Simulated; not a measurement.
## ThS: what relativity and spin–orbit coupling change

```
Th S
1.0
     0.00000    2.86133    2.86133
     2.86133    0.00000    2.86133
     2.86133    2.86133    0.00000
Th S
1 1
Cartesian
  2.8613 2.8613 2.8613
  0.0000 0.0000 0.0000
```

Atoms are numbered in the order listed.

The cell is the one relaxed in the Materials Project (mp-503), not relaxed further here; entries there can be hypothetical.

One fixed cell is solved with LDA by full-potential LAPW under different relativistic treatments. Pressure is positive in compression.

The runs use a Γ-centred 10×10×10 k mesh, Fermi–Dirac smearing of 0.05 eV, basis error target 0.25 meV/atom, no spin polarisation.

(1) Order the settings by the pressure that they give at this fixed cell, lowest first.
A. with spin–orbit coupling
B. scalar-relativistic
C. non-relativistic

Results:

(1) A (-6.25 GPa), B (-6.11 GPa), C (3.35 GPa).

Time and hardware: 3 timed runs behind this (inputs of 2 atoms) took 19 s to 2.3 min of wall time each, on one thread (processor not recorded). The program was a development build.
